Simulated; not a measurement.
A run. Input:

Input:
```yaml
crystal:
  lattice:
    - [-1.6492494149, 1.6492494149, 1.6492494149]
    - [1.6492494149, -1.6492494149, 1.6492494149]
    - [1.6492494149, 1.6492494149, -1.6492494149]
  atoms:
    - { symbol: Ta, position: [0.0, 0.0, 0.0] }
kpoints:
  mp_grid: { grid: [17, 17, 17] }
hamiltonian:
  xc: r2scan
  dispersion: d4
  pseudopotentials: { kind: paw }
scf:
  occupations: { method: gaussian, width: 0.1 }
relax:
  f_tol: 0.01
  max_steps: 60
  cell: { stress_tol: 0.015 }
output: { eigenvalues: true }
```

Output (shortened):

```
Pseudopotential: Ta, paw, valence charge 13
Functional definition: r2SCAN
Crystal: 1 atoms, lattice volume = 17.944 Å³
Basis set: ecut = 500 eV, 459 PW (Γ), exchange–correlation on 96×96×96 points (64 copies of the dense FFT grid, shifted against one another)
Bands: 11, of which v1, the nominal top of the filled ones, is band 7 counted from 1 (6 counted from 0)
Symmetry: 48 space group operations
Space group: Im-3m (ITA 229), of the structure as read, at distance tolerance 2.6e-5 Å
k-points: 165 of 4913
SCF iter   1: F=—  HF=-9944.401538 eV  |F-HF|=—  |Δ(HF+E_count)|=         —  Δρ=6.11e-3  dr2=1.69e-3  dr2_τ=1.55e-2  ethr=1.77e-3  ⟨swp⟩=5.5  Hψ=10881  notcnv=0
preconditioner: auto → none
SCF iter   2: F=—  HF=-9944.419127 eV  |F-HF|=—  |Δ(HF+E_count)|=   1.76e-2  Δρ=3.54e-3  dr2=6.67e-4  dr2_τ=2.30e-4  ethr=1.30e-5  ⟨swp⟩=2.1  Hψ=4404  notcnv=0  defer=27
SCF iter   3: F=—  HF=-9944.419916 eV  |F-HF|=—  |Δ(HF+E_count)|=   7.89e-4  Δρ=3.62e-4  dr2=1.85e-5  dr2_τ=1.35e-5  ethr=5.13e-6  ⟨swp⟩=2.0  Hψ=2555  notcnv=0  defer=27
SCF iter   4: F=—  HF=-9944.419912 eV  |F-HF|=—  |Δ(HF+E_count)|=   3.89e-6  Δρ=1.52e-4  dr2=1.76e-6  dr2_τ=9.75e-7  ethr=1.42e-7  ⟨swp⟩=2.5  Hψ=2742  notcnv=0  defer=27
SCF iter   5: F=—  HF=-9944.419913 eV  |F-HF|=—  |Δ(HF+E_count)|=   7.90e-7  Δρ=8.75e-5  dr2=5.62e-7  dr2_τ=2.28e-7  ethr=1.35e-8  ⟨swp⟩=1.0  Hψ=1765  notcnv=0  defer=27
SCF iter   6: F=-9944.419913 eV  HF=-9944.419913 eV  |F-HF|=5.86e-9  |Δ(HF+E_count)|=   2.48e-7  Δρ=1.17e-5  dr2=1.17e-8  dr2_τ=6.44e-9  ethr=7.69e-10  ⟨swp⟩=4.1  Hψ=7428  notcnv=0
SCF 1 converged in 6 iterations: F = -9944.419913 eV  dr2 = 1.17e-8
relax step   1: F+E_penalty+E_count = -9944.41991308 eV  Δ(F+E_penalty+E_count) = +0.000e0 eV  max|allowed force component| = 0.000e0 eV/Å  Δτ_max = 0.0000 Å  P = +0.397 GPa  Ω = 17.944 Å³  (6 SCF iters, dr2 threshold 1.00e-7 eV, accepted)
Crystal: 1 atoms, lattice volume = 18.083 Å³
iter 1 solved again at ethr=2.50e-7 eV; its pass at ethr=3.10e-3 eV (dr2=3.25e-5 eV) is discarded
SCF iter   1: F=—  HF=-9944.418490 eV  |F-HF|=—  |Δ(HF+E_count)|=         —  Δρ=3.99e-4  dr2=2.54e-5  dr2_τ=7.03e-4  ethr=2.50e-7  ⟨swp⟩=2.4  Hψ=12647  notcnv=0
preconditioner: auto → none
SCF iter   2: F=—  HF=-9944.419523 eV  |F-HF|=—  |Δ(HF+E_count)|=   1.03e-3  Δρ=1.32e-4  dr2=1.03e-6  dr2_τ=8.78e-7  ethr=1.95e-7  ⟨swp⟩=2.0  Hψ=2896  notcnv=0
SCF iter   3: F=—  HF=-9944.419527 eV  |F-HF|=—  |Δ(HF+E_count)|=   3.82e-6  Δρ=7.55e-5  dr2=3.31e-7  dr2_τ=9.39e-8  ethr=7.69e-10  ⟨swp⟩=7.1  Hψ=9413  notcnv=0
SCF iter   4: F=-9944.419528 eV  HF=-9944.419528 eV  |F-HF|=4.86e-10  |Δ(HF+E_count)|=   1.01e-6  Δρ=2.65e-6  dr2=5.73e-10  dr2_τ=1.31e-9  ethr=7.69e-10  ⟨swp⟩=3.0  Hψ=6634  notcnv=0
SCF 2 converged in 4 iterations: F = -9944.419528 eV  dr2 = 5.73e-10
relax step   2: F+E_penalty+E_count = -9944.41952783 eV  Δ(F+E_penalty+E_count) = +3.852e-4 eV  max|allowed force component| = 0.000e0 eV/Å  Δτ_max = 0.0000 Å  P = -1.154 GPa  Ω = 18.083 Å³  energy of the carried Pulay correction = -5.238e-5 eV  (4 SCF iters, …
Crystal: 1 atoms, lattice volume = 17.979 Å³
iter 1 solved again at ethr=1.37e-7 eV; its pass at ethr=3.10e-3 eV (dr2=1.78e-5 eV) is discarded
SCF iter   1: F=—  HF=-9944.419374 eV  |F-HF|=—  |Δ(HF+E_count)|=         —  Δρ=2.94e-4  dr2=1.38e-5  dr2_τ=3.88e-4  ethr=1.37e-7  ⟨swp⟩=2.4  Hψ=12622  notcnv=0
preconditioner: auto → none
SCF iter   2: F=—  HF=-9944.419941 eV  |F-HF|=—  |Δ(HF+E_count)|=   5.67e-4  Δρ=9.91e-5  dr2=5.90e-7  dr2_τ=5.14e-7  ethr=1.06e-7  ⟨swp⟩=2.0  Hψ=2899  notcnv=0
SCF iter   3: F=—  HF=-9944.419942 eV  |F-HF|=—  |Δ(HF+E_count)|=   1.83e-6  Δρ=5.74e-5  dr2=1.94e-7  dr2_τ=5.27e-8  ethr=4.54e-9  ⟨swp⟩=2.9  Hψ=2890  notcnv=0
SCF iter   4: F=—  HF=-9944.419943 eV  |F-HF|=—  |Δ(HF+E_count)|=   5.86e-7  Δρ=1.47e-6  dr2=1.57e-10  dr2_τ=4.93e-10  ethr=1.49e-9  ⟨swp⟩=2.0  Hψ=2718  notcnv=0
SCF iter   5: F=—  HF=-9944.419943 eV  |F-HF|=—  |Δ(HF+E_count)|=  4.91e-10  Δρ=5.27e-7  dr2=3.96e-11  dr2_τ=8.14e-12  ethr=1.21e-12  ⟨swp⟩=2.0  Hψ=2890  notcnv=0
SCF iter   6: F=—  HF=-9944.419943 eV  |F-HF|=—  |Δ(HF+E_count)|=  1.09e-11  Δρ=2.22e-7  dr2=4.58e-12  dr2_τ=5.65e-13  ethr=3.05e-13 (applied; sched 1.00e-12)  ⟨swp⟩=2.8  Hψ=2737  notcnv=0
SCF iter   7: F=-9944.419943 eV  HF=-9944.419943 eV  |F-HF|=0.00e0  |Δ(HF+E_count)|=  7.28e-12  Δρ=5.81e-8  dr2=3.13e-13  dr2_τ=6.47e-14  ethr=1.00e-12  ⟨swp⟩=5.0  Hψ=6089  notcnv=0
SCF 3 converged in 7 iterations: F = -9944.419943 eV  dr2 = 3.13e-13
relax step   3: F+E_penalty+E_count = -9944.41994298 eV  Δ(F+E_penalty+E_count) = -2.991e-5 eV  max|allowed force component| = 0.000e0 eV/Å  Δτ_max = 0.0000 Å  P = -0.003 GPa  Ω = 17.979 Å³  energy of the carried Pulay correction = -1.336e-5 eV  (7 SCF iters, accepted)
Crystal: 1 atoms, lattice volume = 17.979 Å³
iter 1 solved again at ethr=2.36e-8 eV; its pass at ethr=3.10e-3 eV (dr2=3.07e-6 eV) is discarded
SCF iter   1: F=—  HF=-9944.419955 eV  |F-HF|=—  |Δ(HF+E_count)|=         —  Δρ=4.66e-6  dr2=4.24e-10  dr2_τ=4.63e-9  ethr=2.36e-8  ⟨swp⟩=3.4  Hψ=16243  notcnv=0
preconditioner: auto → none
SCF iter   2: F=—  HF=-9944.419956 eV  |F-HF|=—  |Δ(HF+E_count)|=   4.35e-7  Δρ=2.34e-6  dr2=1.06e-10  dr2_τ=1.54e-10  ethr=3.26e-12  ⟨swp⟩=2.6  Hψ=3039  notcnv=0
SCF iter   3: F=—  HF=-9944.419956 eV  |F-HF|=—  |Δ(HF+E_count)|=  1.44e-10  Δρ=1.08e-7  dr2=1.72e-12  dr2_τ=8.80e-13  ethr=8.12e-13 (applied; sched 1.00e-12)  ⟨swp⟩=2.9  Hψ=2718  notcnv=0
SCF iter   4: F=-9944.419956 eV  HF=-9944.419956 eV  |F-HF|=1.27e-11  |Δ(HF+E_count)|=  1.82e-12  Δρ=3.84e-8  dr2=7.38e-14  dr2_τ=3.33e-14  ethr=1.00e-12  ⟨swp⟩=5.2  Hψ=6498  notcnv=0
SCF 4 converged in 4 iterations: F = -9944.419956 eV  dr2 = 7.38e-14
relax step   4: F+E_penalty+E_count = -9944.41995592 eV  Δ(F+E_penalty+E_count) = -1.294e-5 eV  max|allowed force component| = 0.000e0 eV/Å  Δτ_max = 0.0000 Å  P = -0.003 GPa  Ω = 17.979 Å³  stress off target by 2.83e-3 GPa  SCF on the basis re-selected at …
basis re-selected at this cell: Δ(F+E_penalty+E_count) = -1.294e-5 eV, ΔP = +0.000 GPa vs the last step
SCF converged after 4 iterations
Stability not checked: this state was not tested for a lower state beside it, because too few of the mixer's solves of this state at the end of the SCF gave a …
Free energy (F): -9944.419956 eV
Harris-Foulkes:  -9944.419956 eV  (|F-HF|=1.27e-11)
Internal energy: -9944.413399 eV  (E = F + TS)
E sigma→0 (E₀):  -9944.416677 eV
Entropy (-TS):   -0.006557 eV (-6.557 meV/atom)
Fermi energy:    18.525899 eV
--- Per-component energies (eV) ---
  E_band       = -115.954571
  E_kinetic    = 367.069385
  E_local      = -546.569407  (includes V_loc(G=0)·N_el)
  E_nonlocal   = 15.037789
  E_hartree    = 189.963110
  E_xc         = -204.452350
  E_vxc        = -222.128757  (∫ρ·V_xc dr)
  E_paw        = -8423.025731  (= ΣΔE_a)
  E_vpaw       = -120.515973  (= ΣTr[D̂ρ^β])
  E_aug_tail   = 0.000084  (compensation charges beyond the density's cutoff)
  E_vtau       = 11.226084  (kinetic-family band-sum trace: ∫τ·v_τ [+ j·A + Jᵃ·Aᵃ] dr)
  E_ewald      = -1341.581992
  E_disp       = -0.098005  (pairwise vdW)
  E_core_change = -0.756280  (= ΣΔE_core)
  E_smearing   = -0.006557  (= −TS)
  E_closure    = 0.000000  (closes the sum)
  Σ components = -9944.419956   (vs F -9944.419956, Δ=0.00e0)
  [band-id]    e_kinetic+e_local+e_nonlocal+2·e_hartree+e_vxc+e_vpaw+e_augmentation_tail+e_vtau = -115.954576   (vs E_band -115.954571, Δ=-5.17e-6)
--- Forces (eV/Å), atoms counted from 1 ---
  atom   1  Ta     0.00000000     0.00000000     0.00000000
  max |Σ_I F_I| component: 0.0 eV/Å
--- Stress (GPa, compression-positive) ---
       -0.002833       0.000000       0.000000
        0.000000      -0.002833       0.000000
        0.000000       0.000000      -0.002833
  P = ⅓ Tr σ = -0.0028 GPa (-0.028 kbar)
--- Band table (eV; the first three rows and the last of 165) ---
  k-point 0: bands = ["-50.3749", "-15.6371", "-15.6371", "-15.6371", "10.2209", "19.3635", "19.3635", "19.3635", "22.8552", "22.8552", "33.8102"]
  k-point 1: bands = ["-50.3706", "-15.6827", "-15.6510", "-15.6373", "10.3821", "19.2559", "19.3307", "19.5207", "22.6768", "22.8536", "33.9560"]
  k-point 2: bands = ["-50.3583", "-15.8118", "-15.6906", "-15.6381", "10.8471", "18.9627", "19.1914", "19.9867", "22.3210", "22.8599", "34.3142"]
  k-point 164: bands = ["-50.1544", "-16.4974", "-16.4892", "-16.4892", "14.6109", "14.6284", "25.0959", "25.0959", "25.5651", "27.2454", "28.1487"]
--- Relaxed structure (3 steps of the walk, 2 accepted, 1 SCFs on fresh bases) ---
  F+E_penalty+E_count = -9944.41995592 eV   max|allowed force component| = 0.000e0 eV/Å   (the final SCF, on the basis selected at the relaxed cell)
  cell:  # Å, volume = 17.9793 Å³
    - [-1.650331573350631, 1.650331573350631, 1.650331573350631]
    - [1.650331573350631, -1.650331573350631, 1.650331573350631]
    - [1.650331573350631, 1.650331573350631, -1.650331573350631]
  atoms:
    - { symbol: Ta, position: [0.0, 0.0, 0.0] }
```

Cost: very roughly 16 core-seconds on shared cores.

Symmetry was held in the r²SCAN+D4 relaxation. The run is not spin-polarised. The pairwise dispersion correction was not fitted to metals. Scalar-relativistic: spin–orbit coupling is off unless named, which matters more the heavier the elements.

Potentials: the later of the program's two PAW sets.

The program is a plane-wave DFT code.
